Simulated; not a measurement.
Al₄C₃:
```cif
data_C9Al12
_chemical_formula_sum 'Al12 C9'
_space_group_name_H-M_alt 'R-3m :H'
_space_group_IT_number 166
_space_group_name_Hall '-R 3 2"'
_cell_length_a 3.33811
_cell_length_b 3.33811
_cell_length_c 24.97936
_cell_angle_alpha 90.000
_cell_angle_beta 90.000
_cell_angle_gamma 120.000
loop_
_atom_site_label
_atom_site_type_symbol
_atom_site_symmetry_multiplicity
_atom_site_Wyckoff_symbol
_atom_site_fract_x
_atom_site_fract_y
_atom_site_fract_z
_atom_site_occupancy
Al1 Al 6 c 0.00000 0.00000 0.12993 1
Al2 Al 6 c 0.00000 0.00000 0.29348 1
C1 C 6 c 0.00000 0.00000 0.21666 1
C2 C 3 a 0.00000 0.00000 0.00000 1
```
(The calculation used a cell of 7 atoms; values per cell refer to that cell.)

Relaxed with PBEsol.

Decompose the optical modes at the zone centre into irreducible representations, and say which are infrared and Raman allowed.

Point group -3m: Γ_opt = 3A1g + 3A2u + 3Eg + 3Eu. Infrared: A2u, Eu. Raman: A1g, Eg.

Assign frequencies (DFPT, PBEsol (plane waves, PAW); without the LO–TO term).

Eu 168, Eg 251, Eg 284, A2u 327, A1g 347, Eu 426, A1g 485, A2u 552, A2u 712, Eg 723, Eu 730, A1g 857 cm⁻¹.

The first step of the workflow began from a Materials Project structure, measured or hypothetical; the Crystallography Open Database files this formula in space group No. 166, but the cells were not matched. Its standing as an ambient phase is unchecked. The PBEsol relaxation kept the symmetry of its start; whether a distortion lowers the energy is not shown.

Potentials: the later of the program's two PAW sets.
